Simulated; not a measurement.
According to the unnamed program at the PBEsol level (PAW), Si$_{3}$N$_{4}$ in the hexagonal phase (P6_3/m; Si on 6h, N on 2c, N on 6h) relaxes to a = 7.625 Å, c = 2.910 Å. Si has 4 nearest neighbours from 1.73 Å (tetrahedral); N on 2c has 3 nearest neighbours from 1.73 Å (trigonal planar); N on 6h has 3 nearest neighbours from 1.74 Å (trigonal planar). Against the elements it lies at -1.21 eV/atom, with no fitted shifts.

The Kohn–Sham gap is 4.19 eV (indirect). The valence maximum lies on the Γ–A line, 33 % of the way from Γ and the conduction minimum at Γ. HSE06 on the same cell gives 5.76 eV. Electrons at the band edge weigh 0.22, 1.4, 1.4 mₑ (principal values). The hole mass is 0.82, 0.82, 1.8 mₑ (principal values).

An equation-of-state fit gives a bulk modulus of 241 GPa. The relaxed-ion elastic constants in GPa are C11 = 407, C12 = 190, C13 = 113, C33 = 532, C44 = 96.6. The elastic constants imply a Debye temperature near 924 K. Perturbation theory gives ε∞ = 4.29 (xx = yy), 4.37 (zz). Letting the ions move raises it to ε0 = 8.28 (xx = yy), 8.24 (zz). Born charges are Si +3.37, N -2.55 to -2.52 e. Without the LO–TO term the highest mode at Γ lies at 1040 cm^-1.

Symmetry was held in the PBEsol relaxation; of distortions, only those at the zone centre were tested. The references are the lowest solids computed at this level, not always the standard phases (solids in place of the gases).

Potentials: the later of the program's two PAW sets.
